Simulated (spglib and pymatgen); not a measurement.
This cell was written in a non-standard basis with a shifted origin.

```
Mg2Ga5
1.0
  -12.22988    -6.64960     1.56600
    5.27642    -2.72016     6.18620
   -1.73927    -2.73832     6.22077
Ga Mg
10 4
Direct
  0.75212   0.49665   0.63896
  0.86422   0.42325   0.30266
  0.38788   0.76817   0.73168
  0.27578   0.24637   0.06798
  0.09028   0.17297   0.02928
  0.45452   0.90145   0.93656
  0.75212   0.90145   0.63896
  0.38788   0.17297   0.73168
  0.04972   0.49665   0.34136
  0.68548   0.76817   0.43408
  0.86906   0.83481   0.88626
  0.27094   0.23669   0.48438
  0.27094   0.83481   0.48438
  0.86906   0.43293   0.88626
```

Problem. Determine the space group and list the independent atoms.

Solution. Tetragonal, point group 4/mmm, Pearson symbol tI28; the primitive cell holds 14 atoms. Sites, in one of the equivalent choices of origin:

Space group I4/mmm (No. 139); a = b = 8.5737 Å, c = 7.0617 Å, α = β = γ = 90.00°

| atom | site | symmetry | x | y | z |
|---|---|---|---|---|---|
| Mg | 8h | m.2m | 0.2991 | 0.2991 | 0.0000 |
| Ga | 16n | .m. | 0.0000 | 0.2976 | 0.1821 |
| Ga | 4e | 4mm | 0.0000 | 0.0000 | 0.2942 |

Structure: Materials Project mp-27668, relaxed with DFT. Worked out with spglib and pymatgen to 0.01 Å.
